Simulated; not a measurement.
Contact densities of YIn against volume

```
Y In
1.0
     3.75942    0.00000    0.00000
     0.00000    3.75942    0.00000
     0.00000    0.00000    3.75942
Y In
1 1
Direct
  0.50000 0.50000 0.50000
  0.00000 0.00000 0.00000
```

Atoms are numbered in the order listed.

The conventional cell has a = 3.759 Å, b = 3.759 Å, c = 3.759 Å, α = 90.00°, β = 90.00°, γ = 90.00°. Y (atom 1) is surrounded by 8 In at 3.26 Å. In (atom 2) has 8 Y at 3.26 Å as nearest neighbours.

The cell is the one relaxed in the Materials Project (mp-22704), not relaxed further here; entries there can be hypothetical.

Spin–orbit coupling is left out, though it moves levels of the heavy atoms by tenths of an eV or more.

Theory: DFT, PBEsol, all-electron PAW with datasets made for the crystal, scalar-relativistic.

Numerical set-up: a Γ-centred 9×9×9 k mesh, Fermi–Dirac smearing of 0.05 eV, cutoff 240 eV (chosen by the program for this cell), no spin polarisation.

The contact density is the mean electron density over the nuclear volume; its changes follow the s electrons' response to bonding and compression. Changes below are taken from the unscaled cell, where it is 443215 e/Å³ at Y1, 1.13132e+06 e/Å³ at In2.

The datasets are made afresh for each cell, so very small changes are uncertain.

(1) Tabulate the changes with volume.

Results:

(1) 
```json
{"V/V(cell)": "0.9405", "P (GPa)": "1.4", "Δρ(0) Y1 (e/Å³)": "0.05", "Δρ(0) In2 (e/Å³)": "0.35"}
{"V/V(cell)": "1.0000", "P (GPa)": "-2.4", "Δρ(0) Y1 (e/Å³)": "0.00", "Δρ(0) In2 (e/Å³)": "0.00"}
{"V/V(cell)": "1.0600", "P (GPa)": "-5.1", "Δρ(0) Y1 (e/Å³)": "0.32", "Δρ(0) In2 (e/Å³)": "0.17"}
```

Cost: 3 timed runs behind this (inputs of 2 atoms) needed 3.2 to 5.6 s of wall time each, on one thread (processor not recorded). The program was a development build.
